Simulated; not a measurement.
**HfO2, first-principles data**

HfO2:
```yaml
crystal:
  lattice:
    - [3.53744, 0.00000, 0.00000]
    - [0.00000, 3.53744, 0.00000]
    - [0.00000, 0.00000, 5.10350]
  atoms:
    - { symbol: Hf, position: [0.50000, 0.50000, 0.50000] }
    - { symbol: Hf, position: [0.00000, 0.00000, 0.00000] }
    - { symbol: O, position: [0.00000, 0.50000, 0.70359] }
    - { symbol: O, position: [0.00000, 0.50000, 0.20359] }
    - { symbol: O, position: [0.50000, 0.00000, 0.79641] }
    - { symbol: O, position: [0.50000, 0.00000, 0.29641] }
```

Space group P4_2/nmc (No. 137); conventional cell a = 3.537 Å, b = 3.537 Å, c = 5.103 Å, α = 90.00°, β = 90.00°, γ = 90.00°.

Method: LDA (plane waves, PAW). Structure relaxed to zero pressure with the same functional. Other levels are named where they apply.

**Cell and energy**

| Item | Value |
|---|---|
| Volume per atom | 10.64 Å³ |
| Density | 10.95 g/cm³ |
| Formation energy from the elements (no fitted shifts) | -3.63 eV/atom |

**Electronic structure**

| Item | Value |
|---|---|
| Band gap | 4.49 eV (indirect) |
| Valence-band maximum | at A |
| Conduction-band minimum | at Γ |
| Smallest direct gap on the standard path | 4.62 eV |
| Electron effective mass | 0.76, 0.76, 0.98 mₑ (principal values) |

**Mechanics**

| Quantity | Value |
|---|---|
| Bulk modulus (Birch–Murnaghan fit) | 214 GPa |
| Pressure derivative B′ | 5.6 |
| Elastic constants (relaxed ions, GPa) | C11 = 418, C12 = 254, C13 = 84.9, C33 = 364, C44 = 37.4, C66 = 191 |
| Mechanical stability | stable (all eigenvalues of C positive) |
| Hill bulk and shear moduli | 222 and 85.0 GPa |
| Young's modulus | 226 GPa |
| Poisson's ratio | 0.33 |
| Debye temperature from the elastic constants | 423 K |

**Dielectric response**

| Property | Result |
|---|---|
| Electronic dielectric constant ε∞ (DFPT) | 5.37 (xx = yy), 4.90 (zz) |
| Static dielectric constant ε0 (ions relaxed, cell fixed) | 76.2 (xx = yy), 18.1 (zz) |
| Born charges (a third of the trace) | Hf +5.35, O -2.68 e |

**Phonons**

| Property | Result |
|---|---|
| Highest zone-centre frequency (without LO–TO term) | 20.27 THz |
| Zone-centre stability | no imaginary mode at Γ |
| Dynamical stability on the path | stable (no imaginary branch) |
| Zero-point energy | 67.5 meV/atom |
| Vibrational entropy at 300 K | 20.3 J/(K·mol of atoms) |

This is a known high-temperature phase of the composition, computed here at zero pressure and temperature. The LDA relaxation kept the symmetry of its start. No spin polarisation was allowed. The references are the lowest solids computed at this level, not always the standard phases (solids in place of the gases). Spin–orbit coupling is left out wherever it is not named.

Potentials: the earlier of the program's two PAW sets. The files were generated under PBE; for other functionals the program regenerates the frozen cores, and for LDA and PBEsol the local potential too.
